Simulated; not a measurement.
## Two states of TiTe

```
CELL_PARAMETERS angstrom
2.92469 2.92469 0.00000
-2.92469 2.92469 0.00000
0.00000 0.00000 5.84937
ATOMIC_POSITIONS crystal
Ti 0.00000 0.00000 0.00000
Ti 0.50000 0.50000 0.50000
Te 0.00000 0.00000 0.50000
Te 0.50000 0.50000 0.00000
```

Method: r2SCAN; PAW, plane waves to 500 eV, 6×6×4 Γ-centred mesh, fermi-dirac occupations (width 0.1 eV), atoms fixed.

State A: Ti1 up, Ti2 up (collinear spin). State B: Ti1 up, Ti2 down (collinear spin).

**Question.** Which state is lower, and how do they differ?

**Answer.** State B is lower by 16.9 meV an atom at zero smearing.

```tsv
state	free energy (meV/atom)	largest moment in a small sphere (μB)	net moment (μB/cell)	gap on mesh (eV)	pressure (GPa)	largest force (eV/Å)
A	17.2	1.62	3.83	metal	0.2	0.00
B	0.0	1.52	0.00	metal	-0.6	0.00
```

Origin: a known structure type with other elements, at an estimated volume, so it need not be a known compound.

Time and hardware: of two timed runs behind this (inputs of 4 atoms), the shorter took 5.3 min of wall time and the longer 5.5 min, on one thread (processor not recorded). The program was a development build.
